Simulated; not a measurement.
Relaxed SiSe2 (SiS2 type, space group Ibam):

```yaml
crystal:
  lattice:
    - [-3.15068, 4.65079, 2.92779]
    - [3.15068, -4.65079, 2.92779]
    - [3.15068, 4.65079, -2.92779]
  atoms:
    - { symbol: Se, position: [0.87171, 0.79484, 0.66655] }
    - { symbol: Se, position: [0.37171, 0.70516, 0.07686] }
    - { symbol: Se, position: [0.62829, 0.29484, 0.92314] }
    - { symbol: Se, position: [0.12829, 0.20516, 0.33345] }
    - { symbol: Si, position: [0.75000, 0.75000, 0.00000] }
    - { symbol: Si, position: [0.25000, 0.25000, 0.00000] }
```

In each cell atom 2 (Se, nearest neighbour Si at 2.289 Å; its periodic images, 5.9 Å or more away, move with it) moves by s·(0.707, 0.707, 0.000) (along Cartesian [110]), the rest being held.

These are PBEsol (plane waves to 420 eV, PAW, scalar-relativistic) values and carry that method's errors. k mesh 6×6×6 (Γ-centred), Fermi-Dirac smearing 0.05 eV. E stands for the smeared free energy. SiSe2 was relaxed with its symmetry unable to fall. The zero of ΔE is the undisplaced structure.

```tsv
s (Å)	ΔE (meV/cell)
-0.230	39.0
-0.184	24.8
-0.138	13.9
-0.092	6.2
-0.046	1.6
0.000	0.0
0.046	1.5
0.092	withheld
0.138	14.4
0.184	26.1
0.230	41.7
```

Problem. Fit a polynomial form (powers 2, 3, 4) to the given rows and predict ΔE at s = 0.092.

Solution. Least squares on the 10 given rows: ΔE = (732.5)·s² + (108.9)·s³ + (570.2)·s⁴, in meV/cell with s in Å; root-mean-square residual 0.04 meV/cell. At 0.092 the fit gives 6.3 meV/cell; the calculation gives 6.3 meV/cell, the same to the digits shown. The quadratic term alone would give 6.2 meV/cell.

(A displaced cell: forces are minus the slopes of the energy, force constants its curvatures, and phonons follow from these.)
